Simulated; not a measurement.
Rocksalt MgTe, relaxed with r2SCAN, was run in a PAW code under altered settings. All numbers are computed, without spin polarisation but where a row says otherwise.

```yaml
crystal:
  lattice:
    - [0.00000, 2.97540, 2.97540]
    - [2.97540, 0.00000, 2.97540]
    - [2.97540, 2.97540, 0.00000]
  atoms:
    - { symbol: Mg, position: [0.00000, 0.00000, 0.00000] }
    - { symbol: Te, position: [0.50000, 0.50000, 0.50000] }
```

The base run's other keys:
```yaml
kpoints:
  mp_grid: { grid: [6, 6, 6] }
hamiltonian:
  xc: pbesol
scf:
  occupations: { method: fixed }
  n_extra_bands: 4
```

It takes 7 iterations with 965 plane waves at 420 eV and 16 k points, and leaves a mean stress of -1.04 GPa. The gap over this mesh is 0.434 eV. It ran on 4 threads of Arm Neoverse N1, on a shared host.

Outcomes, with energy and stress as changes against the base:
```tsv
setting	outcome	ΔF (meV/atom)	Δ mean stress (GPa)	gap on the mesh (eV)	iterations	wall time
scf.eigensolver.kind: dense	converged	0.0	0.00	0.434	6	45 s
kpoints.mp_grid.grid: [2, 2, 2]	converged	+909	+5.62	0.099	6	0.5 s
scf.occupations: fermi_dirac 0.05	converged	0.0	0.00	0.434	7	0.72 s
basis.xc_grid: 1	converged	0.0	0.00	0.434	7	0.72 s
kpoints.mp_grid.grid: [8, 8, 1]	converged, warned	+982	+7.66	0.256	6	0.81 s
scf.convergence.dr2_threshold: 0.0001	converged, warned	0.0	0.0	0.434	6	0.73 s
basis.ecutwfc: 750	converged	-0.6	0.00	0.434	6	1.2 s
kpoints.mp_grid.grid: [3, 3, 3]	converged	+183	+1.52	1.350	6	0.52 s
basis.ecutrho_ratio: 12	converged	0.0	0.00	0.434	7	0.94 s
basis.ecutwfc: 900	converged	-0.6	0.00	0.434	6	1.3 s
basis.ecutwfc: 350	converged, warned	+1.6	+0.01	0.434	6	0.65 s
scf.occupations: methfessel_paxton 0.001	converged	0.0	0.00	0.434	7	0.74 s
basis.ecutrho_ratio: 8	converged	0.0	0.00	0.434	7	0.8 s
kpoints.mp_grid.grid: [2, 4, 6]	converged, warned	+160	+1.11	0.361	6	0.82 s
```
A dash marks a value that wasn't obtained or can't be compared. Stress is positive in compression. Its mean hides that meshes of lower symmetry stress the axes unequally. The base took 0.73 s.

- kpoints.mp_grid.grid: [2, 2, 2]. The free energy moves by +909 meV an atom, the mean stress by +5.62 GPa and the gap on the mesh by -0.335 eV (to 0.099). The mesh is too coarse.
- kpoints.mp_grid.grid: [8, 8, 1]. The free energy moves by +982 meV an atom, the mean stress by +7.66 GPa and the gap on the mesh by -0.178 eV (to 0.256). The mesh breaks the crystal's symmetry, so the stress, and any force that symmetry no longer fixes, lose it too. The mesh is too coarse. Warned: symmetry narrowed by mesh.
- scf.convergence.dr2_threshold: 0.0001. It converges in 6 iterations against the base's 7. Even so loose a threshold leaves the results unchanged here, which can't be counted on. Warned: force scf threshold loose, stress scf threshold loose.
- kpoints.mp_grid.grid: [3, 3, 3]. The free energy moves by +183 meV an atom, the mean stress by +1.52 GPa and the gap on the mesh by +0.916 eV (to 1.350). The gap changes mostly because other points are sampled; a mesh that misses a band edge overestimates it. The mesh is too coarse.
- basis.ecutwfc: 350. 749 plane waves in place of 965. The free energy moves by +1.6 meV an atom, the mean stress by +0.01 GPa and the gap on the mesh by 0.000 eV (to 0.434). The basis is too small: these are errors of the cutoff. Warned: cutoff below recommended.
- kpoints.mp_grid.grid: [2, 4, 6]. The free energy moves by +160 meV an atom, the mean stress by +1.11 GPa (single components by up to 2.5) and the gap on the mesh by -0.073 eV (to 0.361). The mesh breaks the crystal's symmetry, so the stress, and any force that symmetry no longer fixes, lose it too. The mesh is too coarse. Warned: symmetry narrowed by mesh.

Within 1 meV an atom, 0.1 GPa and 0.005 eV of the base stay: scf.eigensolver.kind: dense; scf.occupations: fermi_dirac 0.05; basis.xc_grid: 1; scf.convergence.dr2_threshold: 0.0001; basis.ecutwfc: 750; basis.ecutrho_ratio: 12; basis.ecutwfc: 900; scf.occupations: methfessel_paxton 0.001; basis.ecutrho_ratio: 8.

No spin-orbit coupling is included; it can move band edges with weight on the heavy atoms by tenths of an eV.

Gaps or overlaps of about a tenth of an eV are at the limit of these meshes: between the points read a gap can be smaller or closed.
